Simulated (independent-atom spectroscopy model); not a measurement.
## Rb₃Mo₂Cl₉: calculated X-ray and electron spectroscopy data

Density 3.271 g/cm³ (from a DFT-relaxed cell); formula mass 767 g/mol; mass fractions Rb 33.4 %, Mo 25.0 %, Cl 41.6 %.

**Photoelectron survey.** Peak areas are calculated for a homogeneous solid (computed cross sections, dipole angular factors, TPP-2M paths, tabulated binding energies of the elements, no chemical shifts). The TPP-2M gap parameter is set to 0, which shortens the paths if the solid is an insulator. At this photon energy non-dipole terms are ignored and TPP-2M is extrapolated. Listed are full shells bound by more than 14 eV, with kinetic energy above 150 eV and area above 1 % of the strongest (a doublet is listed only if both partners pass the cuts on binding and kinetic energy, and then whole if its stronger partner passes 1 %); Auger lines and the 2s levels of N, O and F are left out, and shallow levels are bands in real solids.

Conditions: photon energy 2984.3 eV, 90° between source and analyser.

```csv
binding energy (eV),assignment,relative intensity
15.3,Rb 4p3/2,2.5
16.3,Rb 4p1/2,1.4
18.0,Cl 3s,3.9
30.5,Rb 4s,2.3
35.5,Mo 4p3/2,3.9
37.6,Mo 4p1/2,2.1
63.2,Mo 4s,2.8
112.0,Rb 3d5/2,6.3
113.0,Rb 3d3/2,4.4
200.0,Cl 2p3/2,12.9
202.0,Cl 2p1/2,6.7
227.9,Mo 3d5/2,10.5
231.1,Mo 3d3/2,7.3
239.1,Rb 3p3/2,23.6
248.7,Rb 3p1/2,12.5
270.0,Cl 2s,34.5
326.7,Rb 3s,15.6
394.0,Mo 3p3/2,25.2
411.6,Mo 3p1/2,13.3
506.3,Mo 3s,13.8
1804.0,Rb 2p3/2,100.0
1864.0,Rb 2p1/2,50.9
2065.0,Rb 2s,35.9
2520.0,Mo 2p3/2,52.5
2625.0,Mo 2p1/2,23.0
2822.0,Cl 1s,75.2
```

**Photon attenuation.** Computed as the mass-weighted sum of elemental attenuation coefficients from the Elam tables.

| hν (keV) | μ/ρ (cm²/g) | half-value layer (mm) | photo (%) | coherent (%) | incoherent (%) |
| --- | --- | --- | --- | --- | --- |
| 1.99 | 1585 | 0.00134 | 99.7 | 0.3 | 0.0 |
| 10 | 64.52 | 0.0328 | 97.5 | 2.4 | 0.1 |
| 15 | 20.93 | 0.101 | 95.0 | 4.5 | 0.5 |
| 23.4 | 28.58 | 0.0741 | 97.8 | 1.8 | 0.4 |
| 122.1 | 0.4018 | 5.27 | 61.3 | 8.4 | 30.2 |
| 140.5 | 0.3067 | 6.91 | 52.9 | 8.6 | 38.5 |
| 150 | 0.2733 | 7.75 | 48.9 | 8.5 | 42.6 |
| 194 | 0.1858 | 11.4 | 33.6 | 7.7 | 58.6 |
| 511 | 0.08418 | 25.2 | 5.0 | 2.6 | 92.4 |
| 661.7 | 0.07323 | 28.9 | 3.0 | 1.8 | 95.1 |

**Electron mean free paths.** Computed with TPP-2M (inelastic) and free-atom Dirac partial waves (elastic, transport); the effective attenuation length for overlayers is L = λ(1 − 0.738 ω) with albedo ω = λ/(λ + λ_tr). The TPP-2M gap parameter is set to 0, which shortens the paths if the solid is an insulator. Both formulas are extrapolated above 2 keV.

TPP-2M valence count per formula unit: 78; free-electron plasmon energy 16.6 eV.

| energy (eV) | inelastic λ (nm) | elastic (nm) | transport (nm) | albedo | attenuation length (nm) |
| --- | --- | --- | --- | --- | --- |
| 300 | 0.952 | 0.789 | 2.61 | 0.267 | 0.764 |
| 317 | 0.987 | 0.813 | 2.76 | 0.263 | 0.796 |
| 1000 | 2.28 | 1.54 | 10.3 | 0.181 | 1.97 |
| 2000 | 3.94 | 2.36 | 26.7 | 0.129 | 3.57 |
| 3000 | 5.49 | 3.07 | 48.1 | 0.102 | 5.07 |
| 3320 | 5.97 | 3.30 | 56.2 | 0.096 | 5.54 |
| 8000 | 12.5 | 6.20 | 221 | 0.053 | 12.0 |
| 10000 | 15.1 | 7.30 | 315 | 0.046 | 14.6 |

**X-ray fluorescence.** Calculated with the Sherman equation for a thick sample under monochromatic light: primary fluorescence only, ideal detector. Only a fixed set of main lines is modelled (Kα, Kβ; from Sc Lℓ, Lη, Lα, Lβ1-4,6,15, Lγ1-3; from Gd Mα and Mβ, which are rough), and Siegbahn partners within 80 eV are merged at their weighted mean. Lines under 1 keV or 0.3 % are left out.

Conditions: 17.479 keV photons, incidence 45°, take-off 45° from the surface.

| energy (keV) | assignment | relative intensity | depth (μm) |
| --- | --- | --- | --- |
| 13.375 | Rb Kα1,2 | 100.0 | 32 |
| 14.958 | Rb Kβ1,3 | 17.6 | 37 |
| 15.185 | Rb Kβ2 | 2.0 | 37 |

The depth is the 1/e sampling depth of each line in this geometry.
